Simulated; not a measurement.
BrGe:
```xyz
4
Lattice="4.1097 0.0000 0.0000 -2.0549 3.5591 0.0000 0.0000 0.0000 37.0000" Properties=species:S:1:pos:R:3 pbc="T T F"
Ge     0.0000     2.3728    18.1507
Ge     2.0549     1.1864    18.8493
Br     0.0000     2.3728    15.8355
Br     2.0549     1.1864    21.1645
```
Free-standing layer in the xy plane with vacuum along z and no interaction between images.

Relaxed with r²SCAN+D4. Special points in fractions of this cell's reciprocal vectors: Γ (0.000, 0.000, 0.000); M (0.500, 0.000, 0.000); K (0.333, 0.333, 0.000).

### Question
List the band energies nearest the valence-band maximum at these points for r²SCAN+D4 in a plane-wave PAW code.

### Answer
In eV from the valence-band maximum; about four levels below and three above (degenerate sets whole), none deeper than 8.9 eV; points with the same levels are listed once.

```tsv
k	below	above
Γ	-1.63 -1.63 0.00 0.00	0.40 2.14 3.91 3.91
M	-2.72 -2.52 -1.92 -0.85	1.50 3.34 3.92
K	-2.67 -2.29 -2.29 -1.75	3.71 3.71 5.58
```

Space group P-3m1 (capped honeycomb (chair)-type). The layer was typed in or built on a layer type; whether it exists free-standing was not checked. The r²SCAN+D4 relaxation kept the symmetry of its start; whether a distortion lowers the energy is not shown. Spin–orbit coupling is left out wherever it is not named.

Potentials: the later of the program's two PAW sets.
